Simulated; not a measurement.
How far is this TiGe₆Mo₂ from the hull?

These are results of DFT PBE, scalar-relativistic, plane waves, PAW, not measurements. All cells share a 420 eV cutoff and Γ-centred k meshes spaced at most about 0.3 Å⁻¹ (about 0.25 or finer for metals, 2π included). No spin polarisation.

Formation energies are uncorrected and refer to the elements' standard structures at the same level.

These are static total energies at zero pressure.

The competitors are the elements and 12 reference phases of this chemical system (from databases or known types, among them Ge2Mo, Ge3Mo5, GeMo3, Ti3Ge, Ti5Ge3, Ti5Ge4, Ti6Ge5, TiGe), relaxed at the same level; other known phases may be missing.

The candidate was reached from: Ti/Mo ordered on a cell of Ge2Mo.

```
Ti Ge Mo
1.0
    -1.66867    1.66867   12.63525
     1.66867   -1.66867   12.63525
     1.66867    1.66867  -12.63525
Ti Ge Mo
1 6 2
Direct
  0.50000 0.50000 0.00000
  0.05593 0.05593 0.00000
  0.72066 0.72066 0.00000
  0.38633 0.38633 0.00000
  0.94407 0.94407 0.00000
  0.61367 0.61367 0.00000
  0.27934 0.27934 0.00000
  0.83189 0.83189 0.00000
  0.16811 0.16811 0.00000
```

The lowest competing mixture at this composition:

```tsv
phase	space group	source	share of atoms	ΔE_f (eV/atom)
Ge2Mo	Pnma (No. 62)	Materials Project	0.6667	-0.162
TiGe2	Fddd (No. 70)	COD	0.3333	-0.424
```

**Question.** What are the hull's energy here, the candidate's formation energy and its margin?

**Answer.** The hull lies at -0.249 eV/atom, the weighted sum of the last column. The candidate has -0.198 eV/atom, which is 51 meV/atom above it. The candidate matches no cell in the subsets of the Crystallography Open Database and the Materials Project at hand. It is metastable at best. Whether it is a true minimum wasn't tested by phonons.
